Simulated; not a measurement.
**Stiff and light: specific stiffness**

Candidates compared on computed values. The pitch of a micro-beam scales with √(E/ρ), and the ratio of shear to bulk modulus hints at brittleness.

sapphire serves as the reference. A doubly clamped beam 20 μm long and 200 nm thick, first flexural mode, no residual stress.

### Data

Methods, by column: K, G: r²SCAN, elastic tensor, Hill average; density, volume per atom: r²SCAN, relaxed cell.

Model: Pugh ratio k = G/K (over about 0.57 points to brittle, under it to ductile behaviour); E = 9KG/(3K + G); bar speed = √(E/ρ); f = 1.028 √(E/ρ) t/L², in MHz for km/s, nm and μm.

| crystal | K (GPa) | G (GPa) | density (g/cm³) | V (Å³/atom) | k = G/K | E (GPa) | bar speed (km/s) | beam frequency (MHz) |
|---|---|---|---|---|---|---|---|---|
| polar orthorhombic HfO2 (Pca2₁) | 223 | 119 | 10.47 | 11.13 | 0.53 | 303.1 | 5.38 | 2.77 |
| ZrO2 (Pca2₁) | 206 | 107 | 5.99 | 11.39 | 0.52 | 273.6 | 6.76 | 3.47 |
| Al2O3 (bixbyite) | 235 | 142 | 3.86 | 8.77 | 0.60 | 354.6 | 9.58 | 4.92 |
| sapphire (α-Al2O3), reference | 256 | 165 | 3.99 | 8.50 | 0.64 | 407.5 | 10.11 | 5.20 |
| β-Si3N4 | 255 | 131 | 3.20 | 10.40 | 0.51 | 335.5 | 10.24 | 5.26 |
| 6H-BN | 392 | 404 | 3.50 | 5.88 | 1.03 | 902.1 | 16.05 | 8.25 |

Started from generated or typed cells, with no claim that the phase is known: Al2O3 (bixbyite); 6H-BN. Over 15 meV/atom above the lowest phase of their formula at hand: polar orthorhombic HfO2 (21 meV/atom, r²SCAN), ZrO2 (17 meV/atom, r²SCAN), Al2O3 (bixbyite) (40 meV/atom, r²SCAN), 6H-BN (65 meV/atom above layered BN, r²SCAN without a dispersion term). Spin–orbit coupling is left out unless named.

### Worked example

The steps for polar orthorhombic HfO2:

k = 119/223 = 0.53; E = 9 × 223 × 119/(3 × 223 + 119) = 303.1 GPa; bar speed: √(303.1/10.47) = 5.38 km/s; f = 1.028 × 5.38 × 200/20² = 2.77 MHz.

Arithmetic for sapphire:

- k = 165/256 = 0.64
- E = 9 × 256 × 165/(3 × 256 + 165) = 407.5 GPa
- bar speed: √(407.5/3.99) = 10.11 km/s
- f = 1.028 × 10.11 × 200/20² = 5.20 MHz

### Result

By beam frequency (highest first): 6H-BN (8.25 ± 0.17), β-Si3N4 (5.26 ± 0.12) ≈ sapphire (5.20 ± 0.11), Al2O3 (bixbyite) (4.92 ± 0.11), ZrO2 (3.47 ± 0.077), polar orthorhombic HfO2 (2.77 ± 0.061). The ± follows from allowances picked for this note (K 5 %, G 5 %, density 1 %), carried to first order and added in quadrature; ≈ joins neighbours closer than their two ± added in quadrature. 1 of the 5 others clearly beat the reference on this figure.

K falls with volume per atom in these rows (rank correlation −0.94 over 6 rows). The usual reason: bulk modulus is bond energy per volume, so short bonds count steeply.

### Caveats

Polycrystal averages of solids that hold B, C, N, O or Si, with a universal anisotropy index under 0.8. Film stress and anchors shift real frequencies, and Pugh's ratio is a rule of thumb: HfO2, ZrO2 and β-Si3N4 fall on its ductile side here, yet are brittle ceramics. Where several phases of a formula are at hand, those over 0.1 eV/atom above the lowest were not drawn (by r²SCAN where it compared them, else by the largest value); other phases could lie lower still. Rows were sampled with a lean to familiar crystals, related or not, whatever their agreement with measurement; tables with many equal figures were not kept. Limits of the draw: G over 60 GPa and over half of K, three elements at most and B, C, N, O or Si among them, no carbonates, anisotropy index under 0.8; for moduli and speeds, an anisotropy index under 2.5, no layered crystals; no unfamiliar magnets, and cubic perovskites only if shown or known to be stable. As a rule kept out of such tables: 4f compounds, open-shell compounds run without a Hubbard term, cells found unstable in the tests at hand, cells close to a higher symmetry, and runs set to a pressure or over 12 % in volume from the crystal's fullest run.
